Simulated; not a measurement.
Total density of states per atom from PBEsol (plane waves, PAW), in 0.25 eV bins, energy from the valence-band maximum:

```json
[
 {"E (eV)": "-7.85", "states/eV/atom": "0.00"},
 {"E (eV)": "-7.60", "states/eV/atom": "0.00"},
 {"E (eV)": "-7.35", "states/eV/atom": "0.02"},
 {"E (eV)": "-7.10", "states/eV/atom": "0.12"},
 {"E (eV)": "-6.85", "states/eV/atom": "0.22"},
 {"E (eV)": "-6.60", "states/eV/atom": "0.72"},
 {"E (eV)": "-6.35", "states/eV/atom": "0.38"},
 {"E (eV)": "-6.10", "states/eV/atom": "0.44"},
 {"E (eV)": "-5.85", "states/eV/atom": "0.39"},
 {"E (eV)": "-5.60", "states/eV/atom": "0.32"},
 {"E (eV)": "-5.35", "states/eV/atom": "0.24"},
 {"E (eV)": "-5.10", "states/eV/atom": "0.20"},
 {"E (eV)": "-4.85", "states/eV/atom": "0.18"},
 {"E (eV)": "-4.60", "states/eV/atom": "0.19"},
 {"E (eV)": "-4.35", "states/eV/atom": "0.21"},
 {"E (eV)": "-4.10", "states/eV/atom": "0.29"},
 {"E (eV)": "-3.85", "states/eV/atom": "0.39"},
 {"E (eV)": "-3.60", "states/eV/atom": "0.48"},
 {"E (eV)": "-3.35", "states/eV/atom": "0.34"},
 {"E (eV)": "-3.10", "states/eV/atom": "0.40"},
 {"E (eV)": "-2.85", "states/eV/atom": "0.54"},
 {"E (eV)": "-2.60", "states/eV/atom": "0.81"},
 {"E (eV)": "-2.35", "states/eV/atom": "0.72"},
 {"E (eV)": "-2.10", "states/eV/atom": "0.64"},
 {"E (eV)": "-1.85", "states/eV/atom": "0.76"},
 {"E (eV)": "-1.60", "states/eV/atom": "0.71"},
 {"E (eV)": "-1.35", "states/eV/atom": "0.89"},
 {"E (eV)": "-1.10", "states/eV/atom": "0.58"},
 {"E (eV)": "-0.85", "states/eV/atom": "0.38"},
 {"E (eV)": "-0.60", "states/eV/atom": "0.25"},
 {"E (eV)": "-0.35", "states/eV/atom": "0.14"},
 {"E (eV)": "-0.10", "states/eV/atom": "0.04"},
 {"E (eV)": "0.15", "states/eV/atom": "0.00"},
 {"E (eV)": "0.40", "states/eV/atom": "0.00"},
 {"E (eV)": "0.65", "states/eV/atom": "0.00"},
 {"E (eV)": "0.90", "states/eV/atom": "0.02"},
 {"E (eV)": "1.15", "states/eV/atom": "0.09"},
 {"E (eV)": "1.40", "states/eV/atom": "0.28"},
 {"E (eV)": "1.65", "states/eV/atom": "0.55"},
 {"E (eV)": "1.90", "states/eV/atom": "0.59"},
 {"E (eV)": "2.15", "states/eV/atom": "0.48"},
 {"E (eV)": "2.40", "states/eV/atom": "0.56"},
 {"E (eV)": "2.65", "states/eV/atom": "0.60"},
 {"E (eV)": "2.90", "states/eV/atom": "0.61"},
 {"E (eV)": "3.15", "states/eV/atom": "0.52"},
 {"E (eV)": "3.40", "states/eV/atom": "0.54"},
 {"E (eV)": "3.65", "states/eV/atom": "0.67"},
 {"E (eV)": "3.90", "states/eV/atom": "0.49"},
 {"E (eV)": "4.15", "states/eV/atom": "0.71"},
 {"E (eV)": "4.40", "states/eV/atom": "0.66"},
 {"E (eV)": "4.65", "states/eV/atom": "0.63"},
 {"E (eV)": "4.90", "states/eV/atom": "0.52"},
 {"E (eV)": "5.15", "states/eV/atom": "0.60"}
]
```

Which compound is it?
A) GaAs, P4_2/mnm (Ga on 4g, As on 4f)
B) GaSb, zinc blende
C) Ga2O3, corundum
D) GaSb, P6_3mc (Ga on 2b, Sb on 2b, Ga on 2a, Sb on 2a)

A, GaAs, P4_2/mnm (Ga on 4g, As on 4f). Top 1 eV of the valence band: As 4p 77 %, Ga 4p 20 %. Bottom 1 eV of the conduction band: Ga 4p 31 %, Ga 4s 27 %, As 4p 20 %, As 4s 16 %, outside the projected shells 5 %. Projections are on Löwdin-orthogonalised atomic valence shells; empty p or d shells of many metals are not among them.

The start of the workflow was typed in or built on a structure type; neither database checked (COD, Materials Project) lists it. It is not the phase usual at ambient conditions (space group No. 216). Symmetry was held in the PBEsol relaxation; of distortions, only those at the zone centre were tested. The volume moved by 16 % from the start of the relaxation. Spin–orbit coupling is left out wherever it is not named.

Potentials: the earlier of the program's two PAW sets. The files were generated under PBE; for other functionals the program regenerates the frozen cores, and for LDA and PBEsol the local potential too.
